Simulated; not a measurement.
According to the unnamed program at the PBEsol level (PAW), Al2Au in the fluorite or antifluorite type structure (Fm-3m) relaxes to a = 6.002 Å. Au has 8 nearest neighbours from 2.60 Å (cubic). Its formation energy from the elements is -0.45 eV/atom, with no fitted shifts.

Electronic character: metallic (no gap). Gap from PBEsol with spin–orbit coupling: none (metallic).

An equation-of-state fit gives a bulk modulus of 115 GPa. The relaxed-ion elastic constants in GPa are C11 = 153, C12 = 96.1, C44 = 52.1. The elastic constants imply a Debye temperature near 294 K. The highest mode at Γ lies at 263 cm⁻¹.

Symmetry was held in the PBEsol relaxation; of distortions, only those at the zone centre were tested. As this level gives no gap, shear constants depend on the k-mesh and smearing (Fermi–Dirac, 0.1 eV here). As this level gives no gap, phonon frequencies hold no LO–TO term and depend on the k-mesh and smearing (Fermi–Dirac, 0.1 eV here). The references are the lowest solids computed at this level, not always the standard phases. Spin–orbit coupling is left out wherever it is not named.

Potentials: the earlier of the program's two PAW sets. The files were generated under PBE; for other functionals the program regenerates the frozen cores, and for LDA and PBEsol the local potential too.
